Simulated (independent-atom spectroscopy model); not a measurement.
PbF₄: microprobe k-ratios

Material: PbF₄, density 6.494 g/cm³ (from a cell in the Crystallography Open Database). Simulated microprobe data: single-scattering Monte Carlo (8000 tracks, Dirac elastic cross sections, Joy-Luo stopping), k-ratios against notional pure-element standards, absorption on the way out, no fluorescence or Coster-Kronig feeding. H to Be give no line. Absorption of lines under 1 keV comes from tables that are poor there, so their k-ratios are uncertain by tens of per cent; lines near an edge of the matrix are ill-defined too.

Input settings:

```yaml
task: "epma"
elements: ["Pb", "F"]
counts: [1, 4]
density: 6.494   # g/cm^3
beam_energy: 20.0   # keV
take_off_angle: 40   # deg
```

Beam 20 keV at normal incidence, take-off angle 40°.

| line | mass share (%) | k-ratio | k / mass fraction | escaping fraction | mean depth (nm) |
| --- | --- | --- | --- | --- | --- |
| Pb Mα | 73.2 | 0.669 | 0.91 | 0.71 | 440 |
| F Kα | 26.8 | 0.0903 | 0.34 | 0.17 | 480 |

Run: 0.69 s of CPU time on 1 thread of Intel(R) Xeon(R) Processor @ 2.60GHz (shared host), peak memory 0.87 GiB. The time includes the standards where they had not yet been cached.
